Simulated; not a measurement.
Here is the system:

PrN:
```cif
data_NPr
_chemical_formula_sum 'N1 Pr1'
_space_group_name_H-M_alt 'P 1'
_space_group_IT_number 1
_cell_length_a 3.51384
_cell_length_b 3.51384
_cell_length_c 3.51384
_cell_angle_alpha 60.000
_cell_angle_beta 60.000
_cell_angle_gamma 60.000
loop_
_space_group_symop_operation_xyz
  'x, y, z'
loop_
_atom_site_label
_atom_site_type_symbol
_atom_site_fract_x
_atom_site_fract_y
_atom_site_fract_z
_atom_site_occupancy
N1 N 0.50000 0.50000 0.50000 1
Pr1 Pr 0.00000 0.00000 0.00000 1
```
Starting moments (μB, in the order of the atoms N Pr): -0.2 2.0.

This is the PBEsol-relaxed structure.

Q: All from the unnamed program at the PBEsol level (PAW), unless another level is named. Estimate the electronic character.

A: metallic (no gap).

Q: What about the density of states at the Fermi level?

A: 3.2 states/eV per atom (mean over ±0.08 eV).

Space group Fm-3m (rock salt). The workflow started from an entry of the Crystallography Open Database (COD). Whether it is the stable phase at ambient conditions was not checked. The PBEsol relaxation kept the symmetry of its start; its stability against distortions is not shown here. Spin order of the final state: ferromagnetic, the only order run, not a proven ground state. The cell computed holds one magnetic atom, so no antiferromagnetic order was within reach. The 4f shell is in the valence, and the state reached may lie above the lowest one. No Hubbard U is applied. Spin–orbit coupling is left out wherever it is not named.

Potentials: the later of the program's two PAW sets.
